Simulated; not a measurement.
An unnamed-code run. Input:

Unnamed-code input:
```yaml
crystal:
  lattice:
    - [0.0, 2.3838890737, 2.3838890737]
    - [2.3838890737, 0.0, 2.3838890737]
    - [2.3838890737, 2.3838890737, 0.0]
  atoms:
    - { symbol: B, position: [0.75, 0.75, 0.75] }
    - { symbol: As, position: [0.0, 0.0, 0.0] }
kpoints:
  mp_grid: { grid: [7, 7, 7] }
hamiltonian:
  xc: hse06
  pseudopotentials: { paw: { folder: ./paw }, kind: paw }
scf:
  n_extra_bands: 6
  occupations: { method: fixed }
output:
  eigenvalues: true
  eigenstates:
    e_range: [-9.0, 9.6]
    kpoints:
      - [0.0, 0.0, 0.0]  # VBM
      - [0.0, 0.401042, 0.401042]  # CBM
      - [0.0, 0.0, 0.0]  # GAMMA
      - [0.5, 0.0, 0.5]  # X
      - [0.5, 0.5, 0.5]  # L
      - [0.5, 0.25, 0.75]  # W
      - [0.375, 0.375, 0.75]  # K
      - [0.625, 0.25, 0.625]  # U
```

Output (shortened):

```
Pseudopotentials: kind: paw
Pseudopotential: B, paw, valence charge 3
Pseudopotential: As, paw, valence charge 15
Functional definition: HSE06
davidson cushion auto → on  (no smearing: the cushion is to keep the highest requested band from converging to the state above it …
Crystal: 2 atoms, lattice volume = 27.095 Å³
Basis set: ecut = 420 eV, 531 PW (Γ)
Bands: 15, of which v1, the nominal top of the filled ones, is band 9 counted from 1 (8 counted from 0)
Symmetry: 24 space group operations
Space group: F-43m (ITA 216), of the structure as read, at distance tolerance 3.0e-5 Å
k-points: 20 of 343 (time reversal used)
PAW frozen core: B, regenerated for the run's functional, and the local potential with it
PAW frozen core: As, regenerated for the run's functional, and the local potential with it
Initial density: superposition of atomic densities (chi_scale 0.1, normalization cell, long waves kept (reshape's long-wave potential 0.00 eV rms))
Initial wavefunctions: pseudopotential atomic-orbital guess
Eigensolver: davidson
Functional: x = pbe(κ = 0.804, μ = 0.2195149727645171), c = pbe(β = 0.06672455060314922), warm-up for x = pbe(κ = 0.804, μ = 0.2195149727645171) + 0.25 (exact …
SCF iter   1: F=—  HF=-5012.730851 eV  |F-HF|=—  |Δ(HF+E_count)|=         —  Δρ=7.86e-2  dr2=2.19e0  ethr=1.00e-1  ⟨swp⟩=5.9  Hψ=1038  notcnv=0
preconditioner: auto → none
iter 2 solved again at ethr=8.84e-4 eV; its pass at ethr=1.21e-2 eV (dr2=1.59e-1 eV) is discarded
SCF iter   2: F=—  HF=-5012.130368 eV  |F-HF|=—  |Δ(HF+E_count)|=   6.00e-1  Δρ=2.62e-2  dr2=1.60e-1  ethr=8.84e-4  ⟨swp⟩=2.6  Hψ=1490  notcnv=0
SCF iter   3: F=—  HF=-5012.097177 eV  |F-HF|=—  |Δ(HF+E_count)|=   3.32e-2  Δρ=1.14e-2  dr2=2.33e-2  ethr=8.84e-4  ⟨swp⟩=2.4  Hψ=694  notcnv=0
SCF iter   4: F=—  HF=-5012.097016 eV  |F-HF|=—  |Δ(HF+E_count)|=   1.61e-4  Δρ=4.31e-3  dr2=3.93e-3  ethr=1.29e-4  ⟨swp⟩=2.1  Hψ=682  notcnv=0
SCF iter   5: F=—  HF=-5012.096512 eV  |F-HF|=—  |Δ(HF+E_count)|=   5.05e-4  Δρ=9.10e-4  dr2=1.61e-4  ethr=2.18e-5  ⟨swp⟩=3.0  Hψ=722  notcnv=0  defer=1
SCF iter   6: F=-5012.096608 eV  HF=-5012.096605 eV  |F-HF|=2.23e-6  |Δ(HF+E_count)|=   9.34e-5  Δρ=1.92e-4  dr2=3.63e-6  ethr=8.94e-7  ⟨swp⟩=3.2  Hψ=877  notcnv=0  defer=1
SCF 1 stopped early in 6 iterations: F = -5012.096608 eV  dr2 = 3.63e-6
Crystal: 2 atoms, lattice volume = 27.095 Å³
Initial density: handed on by an earlier stage of this run
Initial wavefunctions: those handed on with the density
Functional: x = pbe(κ = 0.804, μ = 0.2195149727645171) + 0.25 (exact − pbe) at short range (hse, ω = 0.20786987370883472 Å⁻¹), c = pbe(β = 0.06672455060314922); HSE06 as pw.x's `hse` composes it (authors' and Libxc's form: `xc: wpbeh`)
Exchange kernel: α = 0.2500, screened, ω = 0.2079 Å⁻¹, Wigner–Seitz truncation, v(0) = 1046.5520 eV·Å³, q-mesh 7×7×7, nearest image of the exchange supercell L …
Frozen-core exchange: fock
SCF iter   1: F=—  HF=-5013.500108 eV  |F-HF|=—  |Δ(HF+E_count)|=         —  Δρ=6.21e-3  dr2=5.45e-3  ethr=2.01e-7  ⟨swp⟩=6.8  Hψ=1657  notcnv=0
preconditioner: auto → none
SCF iter   2: F=—  HF=-5013.492759 eV  |F-HF|=—  |Δ(HF+E_count)|=   7.35e-3  Δρ=3.03e-3  dr2=1.58e-3  ethr=2.01e-7  ⟨swp⟩=4.2  Hψ=1281  notcnv=0
SCF iter   3: F=—  HF=-5013.492395 eV  |F-HF|=—  |Δ(HF+E_count)|=   3.64e-4  Δρ=3.25e-4  dr2=2.12e-4  ethr=2.01e-7  ⟨swp⟩=4.0  Hψ=1033  notcnv=0
SCF iter   4: F=—  HF=-5013.496149 eV  |F-HF|=—  |Δ(HF+E_count)|=   3.75e-3  Δρ=4.92e-4  dr2=2.44e-5  ethr=5.09e-8  ⟨swp⟩=4.0  Hψ=1280  notcnv=0
SCF iter   5: F=-5013.496120 eV  HF=-5013.496120 eV  |F-HF|=9.18e-8  |Δ(HF+E_count)|=   2.91e-5  Δρ=2.80e-5  dr2=8.22e-7  ethr=5.09e-8  ⟨swp⟩=3.0  Hψ=979  notcnv=0
SCF 2 stopped early in 5 iterations: F = -5013.496120 eV  dr2 = 8.22e-7
hybrid outer 1: dexx = +4.236e-3 eV, tail = 4.37e-5 eV
Crystal: 2 atoms, lattice volume = 27.095 Å³
Exchange kernel: α = 0.2500, screened, ω = 0.2079 Å⁻¹, Wigner–Seitz truncation, v(0) = 1046.5520 eV·Å³, q-mesh 7×7×7, nearest image of the exchange supercell L …
Frozen-core exchange: fock
SCF iter   1: F=—  HF=-5013.496392 eV  |F-HF|=—  |Δ(HF+E_count)|=         —  Δρ=9.54e-5  dr2=1.08e-6  ethr=1.21e-6  ⟨swp⟩=2.5  Hψ=692  notcnv=0
preconditioner: auto → none
iter 2 solved again at ethr=1.59e-10 eV; its pass at ethr=4.83e-9 eV (dr2=2.86e-8 eV) is discarded
SCF iter   2: F=-5013.496392 eV  HF=-5013.496392 eV  |F-HF|=2.60e-9  |Δ(HF+E_count)|=   1.36e-7  Δρ=1.82e-5  dr2=9.01e-8  ethr=1.59e-10  ⟨swp⟩=2.0  Hψ=1755  notcnv=0
SCF 3 converged in 2 iterations: F = -5013.496392 eV  dr2 = 9.01e-8
hybrid outer 2: dexx = +6.792e-7 eV, tail = 3.23e-7 eV, Δε = 2.90e-3 eV (about 3.98e-4 eV left of the loop's levels)
NSCF: frozen V_eff on 8 k-points
hybrid SCF converged: 2 outer / 7 inner (+6 warm-up), last move |dexx| = 6.79e-7 eV, tail = 3.23e-7 eV
Stability not checked (fock_operator)
Free energy (F): -5013.496392 eV
Frozen-core exchange: fock
Harris-Foulkes:  -5013.496392 eV  (|F-HF|=2.60e-9)
Internal energy: -5013.496392 eV  (E = F + TS)
E sigma→0 (E₀):  -5013.496392 eV
Fermi energy:    10.408475 eV
--- Per-component energies (eV) ---
  E_band       = -263.784028
  E_kinetic    = 146.314251
  E_local      = -1948.061016  (includes V_loc(G=0)·N_el)
  E_nonlocal   = -386.074131
  E_hartree    = 1099.716721
  E_xc         = -84.197983
  E_vxc        = -91.043091  (∫ρ·V_xc dr)
  E_exx        = -66.721506  (= α·E_x^exact, valence–valence)
  E_paw        = -2044.586938  (= ΣΔE_a)
  E_vpaw       = -50.905499  (= ΣTr[D̂ρ^β])
  E_aug_tail   =  0.000000  (compensation charges beyond the density's cutoff)
  E_ewald      = -1729.112997
  E_core_change = -0.772793  (= ΣΔE_core)
  E_smearing   =  0.000000  (= −TS)
  E_closure    =  0.000000  (closes the sum)
  Σ components = -5013.496392   (vs F -5013.496392, Δ=-9.09e-13)
  [band-id]    e_kinetic+e_local+e_nonlocal+2·e_hartree+e_vxc+2·e_exx+e_vpaw+e_augmentation_tail = -263.779056   (vs E_band -263.784028, Δ=4.97e-3)
--- Band table (eV; the first three rows and the last of 20) ---
  k-point 0: bands = ["-28.9292", "-28.9292", "-28.9292", "-28.9020", "-28.9020", "-6.5957", "10.4085", "10.4085", "10.4085", "14.5299", "14.5299", "14.5299", "16.3447", "21.0279", "24.7071"]
  k-point 1: bands = ["-28.9286", "-28.9277", "-28.9277", "-28.9019", "-28.9019", "-6.2260", "7.8349", "9.8311", "9.8311", "14.6818", "15.2963", "15.2963", "17.9047", "22.2909", "23.0367"]
  k-point 2: bands = ["-28.9272", "-28.9248", "-28.9248", "-28.9012", "-28.9012", "-5.1598", "4.0898", "8.9676", "8.9676", "14.2911", "16.1349", "16.1349", "20.0289", "22.8591", "23.0841"]
  k-point 19: bands = ["-28.9269", "-28.9206", "-28.9141", "-28.9046", "-28.8991", "-1.8887", "1.4572", "3.9579", "5.6887", "15.1000", "17.8656", "18.8818", "19.6319", "23.3616", "26.2106"]
  band table: 15 of 15 bands, residual norms ≤ 1.0e-3 eV
```

Cost: roughly 70 core-seconds on shared cores.

The points marked VBM and CBM come from a semilocal run.

Symmetry was held in the PBEsol relaxation. Spin–orbit coupling is left out wherever it is not named.

Potentials: the earlier of the program's two PAW sets. The files were generated under PBE; for other functionals the program regenerates the frozen cores, and for LDA and PBEsol the local potential too.

The unnamed code is a plane-wave DFT program.
